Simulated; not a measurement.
Ga₅Ni: relaxation step by step

A trial structure of Ga₅Ni was built thus: random cell by space group and Wyckoff sites (Immm, No. 71). The dimensions are guesses.

```
CELL_PARAMETERS angstrom
-2.15905 3.43529 3.69005
2.15905 -3.43529 3.69005
2.15905 3.43529 -3.69005
ATOMIC_POSITIONS crystal
Ga 0.64950 0.86515 0.21564
Ga 0.35050 0.56614 0.21564
Ga 0.64950 0.43386 0.78436
Ga 0.35050 0.13485 0.78436
Ga 0.00000 0.50000 0.50000
Ni 0.00000 0.00000 0.00000
```

The calculation used DFT PBE, scalar-relativistic, plane waves, PAW. Cutoff 420 eV, Gaussian smearing, Γ-centred meshes. Cell and atoms relax first on a coarse mesh and then on a finer one. In between, the cell is made exact in the group found at 0.06 Å. In metals the finer mesh still leaves noise of several meV/atom or more. The steps can't lower the symmetry of their start. Collinear spin, starting moments Ni 2.0 μB; they died out on the coarse mesh, so the last step has no spin.

Steps on the 6×6×6 mesh (6 atoms, 15 steps). The free energy counts from the last step; some steps are skipped; the plane-wave basis is renewed at times, which shifts energy and pressure.

| step | ΔF (meV/atom) | V (Å³/atom) | P (GPa) | largest force component (eV/Å) |
| --- | --- | --- | --- | --- |
| 1 | 1338.0 | 18.25 | 32.24 | 11.598 |
| 2 | 440.8 | 18.94 | 11.63 | 2.374 |
| 3 | 192.5 | 18.53 | 5.84 | 0.973 |
| 4 | 68.0 | 18.06 | 2.42 | 0.300 |
| 5 | 21.5 | 17.45 | 1.34 | 0.064 |
| 6 | 13.0 | 17.27 | 0.02 | 0.026 |
| 7 | 5.2 | 17.27 | 0.74 | 0.027 |
| 9 | 3.6 | 17.38 | -0.05 | 0.023 |
| 10 | 1.9 | 17.36 | -0.20 | 0.034 |
| 11 | 1.6 | 17.23 | 0.10 | 0.083 |
| 12 | 0.2 | 17.28 | 0.05 | 0.085 |
| 13 | 0.1 | 17.31 | 0.00 | 0.043 |
| 14 | 0.0 | 17.29 | 0.00 | 0.001 |
| 15 | 0.0 | 17.29 | 0.01 | 0.001 |

The relaxed structure, after a last relaxation on the converged mesh:

```cif
data_structure
_symmetry_space_group_name_H-M 'Immm'
_symmetry_Int_Tables_number 71
_cell_length_a 5.2793
_cell_length_b 5.3217
_cell_length_c 7.2998
_cell_angle_alpha 90.000
_cell_angle_beta 90.000
_cell_angle_gamma 90.000
_cell_volume 205.09
loop_
_atom_site_label
_atom_site_type_symbol
_atom_site_symmetry_multiplicity
_atom_site_Wyckoff_symbol
_atom_site_fract_x
_atom_site_fract_y
_atom_site_fract_z
_atom_site_occupancy
Ga1 Ga 8 m 0.24832 0.00000 0.67847 1
Ga2 Ga 2 b 0.50000 0.00000 0.00000 1
Ni1 Ni 2 a 0.00000 0.00000 0.00000 1
```

The symmetry stays Immm (No. 71). The volume per atom shrinks by 6.3 %, from 18.2 to 17.1 Å³. The shortest distance goes from 1.86 Å (Ga–Ga) to 2.61 Å (Ga–Ga). The energy falls by about 1.3 eV/atom (the start's value is from the coarse mesh). Around Ga on a site of symmetry m lie 4 Ga at 2.61–2.70 Å, 1 Ni at 2.69 Å, 2 Ga at 2.86 Å, 2 Ga at 3.24 Å and 2 Ni at 3.25 Å; around Ga on a site of symmetry mmm lie 2 Ni at 2.64 Å, 4 Ga at 2.70 Å and 8 Ga at 3.24 Å; around Ni lie 6 Ga at 2.64–2.69 Å and 8 Ga at 3.25 Å.

```
Volume per atom                             : 17.09 Å³
Density                                     : 6.60 g/cm³
Energy over the elements                    : +0.08 eV/atom
Gap on the 10×10×10 mesh of the 6-atom cell : 0 eV (a metal)
```

Formation energies are uncorrected and refer to the elements' standard structures at the same level.

The last run used Gaussian smearing of 0.10 eV. Trial moments died out on the coarse mesh, so the last step has no spin; another magnetic start might hold. Symmetry constrained the relaxation, so the result can be a saddle point. In all, the 3 runs took 7.6 min on 4 threads of AMD EPYC 7R43 64-Core Processor (Zen 3), on a shared host.
